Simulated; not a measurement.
Cu2SiSe3:
```cif
data_Cu4Se6Si2
_chemical_formula_sum 'Si2 Cu4 Se6'
_space_group_name_H-M_alt 'P 1'
_space_group_IT_number 1
_cell_length_a 6.80980
_cell_length_b 6.80980
_cell_length_c 6.76772
_cell_angle_alpha 80.930
_cell_angle_beta 99.070
_cell_angle_gamma 59.362
loop_
_space_group_symop_operation_xyz
  'x, y, z'
loop_
_atom_site_label
_atom_site_type_symbol
_atom_site_fract_x
_atom_site_fract_y
_atom_site_fract_z
_atom_site_occupancy
Si1 Si 0.94442 0.88591 0.52386 1
Si2 Si 0.11409 0.05558 0.02386 1
Cu1 Cu 0.25813 0.23190 0.50244 1
Cu2 Cu 0.76810 0.74187 0.00244 1
Cu3 Cu 0.58720 0.58499 0.50032 1
Cu4 Cu 0.41501 0.41280 0.00032 1
Se1 Se 0.47236 0.69815 0.12354 1
Se2 Se 0.30185 0.52764 0.62354 1
Se3 Se 0.64897 0.86609 0.62746 1
Se4 Se 0.13391 0.35103 0.12746 1
Se5 Se 0.81107 0.03090 0.14388 1
Se6 Se 0.96910 0.18893 0.64388 1
```

Relaxed with PBE.

Problem. Which orbitals make up the states near the band edges in PBE in a plane-wave PAW code?

Solution. Top 1 eV of the valence band: Cu 3d 50 %, Se 4p 42 %. Bottom 1 eV of the conduction band: Se 4p 42 %, Si 3s 22 %, Si 3p 14 %, Se 4s 6 %, Cu 3d 6 %, outside the projected shells 5 %. Projections are on Löwdin-orthogonalised atomic valence shells; empty p or d shells of many metals are not among them.

Problem. Tabulate the density of states.

Solution. States/eV per cell of 12 atoms, in 0.25 eV bins, energy from the valence-band maximum.

| E (eV) | total | Cu 3d | Se 4p | Si 3p |
|---|---|---|---|---|
| -7.86 | 3.80 | 0.09 | 1.60 | 0.05 |
| -7.61 | 0.86 | 0.03 | 0.35 | 0.01 |
| -7.36 | 0.00 | 0.00 | 0.00 | 0.00 |
| -7.11 | 0.00 | 0.00 | 0.00 | 0.00 |
| -6.86 | 0.00 | 0.00 | 0.00 | 0.00 |
| -6.61 | 0.00 | 0.00 | 0.00 | 0.00 |
| -6.36 | 0.00 | 0.00 | 0.00 | 0.00 |
| -6.11 | 1.12 | 0.02 | 0.69 | 0.23 |
| -5.86 | 7.27 | 0.23 | 4.55 | 1.50 |
| -5.61 | 7.75 | 0.38 | 4.93 | 1.57 |
| -5.36 | 8.54 | 0.49 | 5.63 | 1.37 |
| -5.11 | 7.63 | 0.52 | 5.03 | 1.23 |
| -4.86 | 9.28 | 0.71 | 6.13 | 1.37 |
| -4.61 | 9.37 | 0.80 | 6.22 | 1.29 |
| -4.36 | 9.16 | 1.33 | 6.01 | 1.03 |
| -4.11 | 10.24 | 2.01 | 6.70 | 0.73 |
| -3.86 | 11.12 | 2.75 | 7.32 | 0.48 |
| -3.61 | 26.42 | 10.28 | 15.35 | 0.31 |
| -3.36 | 20.10 | 8.70 | 11.05 | 0.09 |
| -3.11 | 0.00 | 0.00 | 0.00 | 0.00 |
| -2.86 | 0.00 | 0.00 | 0.00 | 0.00 |
| -2.61 | 0.00 | 0.00 | 0.00 | 0.00 |
| -2.36 | 2.48 | 2.27 | 0.06 | 0.02 |
| -2.11 | 59.18 | 57.06 | 0.67 | 0.59 |
| -1.86 | 21.57 | 18.77 | 1.58 | 0.28 |
| -1.61 | 18.46 | 14.99 | 2.18 | 0.35 |
| -1.36 | 17.27 | 12.66 | 3.26 | 0.39 |
| -1.11 | 12.51 | 7.93 | 3.54 | 0.34 |
| -0.86 | 10.65 | 5.91 | 3.90 | 0.24 |
| -0.61 | 7.87 | 3.92 | 3.31 | 0.20 |
| -0.36 | 7.86 | 3.59 | 3.69 | 0.20 |
| -0.11 | 2.15 | 0.92 | 1.08 | 0.05 |
| 0.14 | 0.00 | 0.00 | 0.00 | 0.00 |
| 0.39 | 0.02 | 0.00 | 0.01 | 0.00 |
| 0.64 | 0.14 | 0.01 | 0.05 | 0.01 |
| 0.89 | 2.12 | 0.14 | 0.87 | 0.27 |
| 1.14 | 4.09 | 0.25 | 1.72 | 0.60 |
| 1.39 | 5.40 | 0.30 | 2.23 | 0.80 |
| 1.64 | 2.92 | 0.14 | 1.22 | 0.41 |
| 1.89 | 3.33 | 0.16 | 1.08 | 0.85 |
| 2.14 | 5.65 | 0.17 | 1.23 | 2.19 |
| 2.39 | 7.51 | 0.17 | 1.69 | 2.95 |
| 2.64 | 5.17 | 0.10 | 1.14 | 2.08 |
| 2.89 | 6.41 | 0.11 | 1.38 | 2.55 |
| 3.14 | 5.78 | 0.09 | 1.29 | 2.12 |
| 3.39 | 6.40 | 0.09 | 1.40 | 2.07 |
| 3.64 | 5.64 | 0.07 | 1.26 | 1.76 |
| 3.89 | 4.76 | 0.06 | 1.08 | 1.39 |
| 4.14 | 5.12 | 0.05 | 1.04 | 0.78 |
| 4.39 | 6.18 | 0.05 | 1.12 | 0.62 |
| 4.64 | 6.88 | 0.05 | 1.19 | 0.62 |
| 4.89 | 7.36 | 0.05 | 1.18 | 0.55 |

Space group Cc. The workflow started from a Materials Project entry (that database holds measured and hypothetical structures alike); the Crystallography Open Database copy checked does not list it. With Si and Cu taken as one species the cell has the higher symmetry F-43m, so it may be an ordered model of a mixed-site phase. Its standing as an ambient phase is unchecked. Symmetry was held in the PBE relaxation; its stability against distortions is not shown here. The run is not spin-polarised. Scalar-relativistic: spin–orbit coupling is off unless named, which matters more the heavier the elements.

Potentials: the later of the program's two PAW sets.
